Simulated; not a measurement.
Input file for the program:

Input:
```yaml
crystal:
  lattice:
    - [4.2296932856, 0.0, 0.0]
    - [0.0, 4.2296932856, 0.0]
    - [0.0, 0.0, 4.2296932856]
  atoms:
    - { symbol: Ta, position: [0.0, 0.5, 0.5] }
    - { symbol: N, position: [0.5, 0.0, 0.0] }
    - { symbol: Ta, position: [0.5, 0.5, 0.0] }
    - { symbol: N, position: [0.0, 0.5, 0.0] }
    - { symbol: Ta, position: [0.5, 0.0, 0.5] }
    - { symbol: N, position: [0.0, 0.0, 0.5] }
kpoints:
  mp_grid: { grid: [10, 10, 10] }
hamiltonian:
  xc: r2scan
  pseudopotentials: { kind: paw }
scf:
  occupations: { method: gaussian, width: 0.05 }
checkpoint: { read: metal.run }
output: { bader: true, populations: true }
```

Output (shortened):

```
Pseudopotential: Ta, paw, valence charge 13
Pseudopotential: N, paw, valence charge 5
Functional definition: r2SCAN
Crystal: 6 atoms, lattice volume = 75.671 Å³
Basis set: ecut = 500 eV, 1935 PW (Γ), exchange–correlation on 128×128×128 points (64 copies of the dense FFT grid, shifted against one another)
Bands: 39, of which v1, the nominal top of the filled ones, is band 27 counted from 1 (26 counted from 0)
Symmetry: 48 space group operations
Space group: Pm-3m (ITA 221), of the structure as read, at distance tolerance 4.2e-5 Å
k-points: 56 of 1000
Stability of the state it starts from, as read at its close in the unpolarized treatment …
iter 1 solved again at ethr=8.68e-8 eV; its pass at ethr=3.10e-3 eV (dr2=4.69e-5 eV) is discarded
SCF iter   1: F=—  HF=-30992.401722 eV  |F-HF|=—  |Δ(HF+E_count)|=         —  Δρ=8.99e-7  dr2=7.96e-10  dr2_τ=4.12e-11  ethr=8.68e-8  ⟨swp⟩=3.9  Hψ=15625  notcnv=0
preconditioner: auto → LDOS
SCF iter   2: F=-30992.401722 eV  HF=-30992.401722 eV  |F-HF|=4.07e-10  |Δ(HF+E_count)|=   3.45e-8  Δρ=1.01e-6  dr2=7.91e-10  dr2_τ=6.45e-11  ethr=1.47e-12  ⟨swp⟩=7.8  Hψ=8008  notcnv=0
SCF 1 converged in 2 iterations: F = -30992.401722 eV  dr2 = 7.91e-10
SCF converged after 2 iterations
Free energy (F): -30992.401722 eV
Harris-Foulkes:  -30992.401722 eV  (|F-HF|=4.07e-10)
Internal energy: -30992.396535 eV  (E = F + TS)
E sigma→0 (E₀):  -30992.399128 eV
Entropy (-TS):   -0.005186 eV (-0.864 meV/atom)
Fermi energy:    15.385294 eV
--- Per-component energies (eV) ---
  E_band       = -389.878141
  E_kinetic    = 1493.283733
  E_local      = -2408.697320  (includes V_loc(G=0)·N_el)
  E_nonlocal   = 178.752757
  E_hartree    = 819.252987
  E_xc         = -792.400374
  E_vxc        = -919.418752  (∫ρ·V_xc dr)
  E_paw        = -25655.423396  (= ΣΔE_a)
  E_vpaw       = -420.240524  (= ΣTr[D̂ρ^β])
  E_aug_tail   = 0.000349  (compensation charges beyond the density's cutoff)
  E_vtau       = 47.935807  (kinetic-family band-sum trace: ∫τ·v_τ [+ j·A + Jᵃ·Aᵃ] dr)
  E_ewald      = -4624.807737
  E_core_change = -2.357535  (= ΣΔE_core)
  E_smearing   = -0.005186  (= −TS)
  E_closure    =  0.000000  (closes the sum)
  Σ components = -30992.401722   (vs F -30992.401722, Δ=0.00e0)
  [band-id]    e_kinetic+e_local+e_nonlocal+2·e_hartree+e_vxc+e_vpaw+e_augmentation_tail+e_vtau = -389.877977   (vs E_band -389.878141, Δ=1.64e-4)
--- Band table (eV; the first three rows and the last of 56) ---
  k-point 0: bands = ["-54.1356", "-54.0390", "-54.0390", "-20.3637", "-20.3637", "-20.3637", "-19.9564", "-19.9564", "-19.9564", "-19.6321", "-19.6321", "-19.6321", "-1.0506", "0.1168", "0.1168", "9.5798", "12.0514", "12.0514", "12.0514", "12.9938", …
  k-point 1: bands = ["-54.1334", "-54.0410", "-54.0389", "-20.3538", "-20.3538", "-20.3499", "-19.9599", "-19.9594", "-19.9594", "-19.6526", "-19.6396", "-19.6396", "-0.9768", "0.1248", "0.1975", "9.6666", "11.8384", "11.9320", "11.9320", "12.9833", …
  k-point 2: bands = ["-54.1274", "-54.0470", "-54.0389", "-20.3260", "-20.3260", "-20.3095", "-19.9692", "-19.9691", "-19.9691", "-19.7108", "-19.6596", "-19.6596", "-0.7796", "0.1511", "0.4191", "9.8596", "11.3153", "11.6854", "11.6854", "12.3599", …
  k-point 55: bands = ["-54.0707", "-54.0707", "-54.0707", "-20.5401", "-20.4221", "-20.4221", "-20.4221", "-19.6597", "-19.6597", "-19.6597", "-19.6295", "-19.6295", "1.7769", "1.7769", "1.7769", "8.4554", "8.4554", "8.4554", "8.7497", "9.6332", "9.6332", …
--- Löwdin populations: 6 sites ---
  site symbol       q [e]
     0     Ta     12.1674
     1      N      5.7330
     2     Ta     12.1674
     3      N      5.7330
     4     Ta     12.1674
     5      N      5.7330
  spilling = 0.005533 (of n_electrons = 54.000000)
--- Bader charges: 6 sites ---
  site symbol  charge [e]  shift [e]
     0     Ta      1.6075     0.0012
     1      N     -1.6075     0.0012
     2     Ta      1.6075     0.0012
     3      N     -1.6075     0.0012
     4     Ta      1.6075     0.0012
     5      N     -1.6075     0.0012
  shift: an alarm, by how much a part of what the PAW files miss would move the charge. Where it is large, compare
  with a run on PAW files of another source; a small one proves nothing
  estimated error of the sums over rays = 2.8e-4 e
```

Cost: about 120 core-seconds (a rough figure) on shared cores.

The start of the workflow was typed in or built on a structure type; neither database checked (COD, Materials Project) lists it. It is a hypothetical cubic cell of the NbO type, not the phase usual at ambient conditions, which is hexagonal. Symmetry was held in the r²SCAN relaxation; whether a distortion lowers the energy is not shown. No spin polarisation was allowed. Spin–orbit coupling is left out wherever it is not named.

Potentials: the later of the program's two PAW sets.

The program is a plane-wave DFT code.
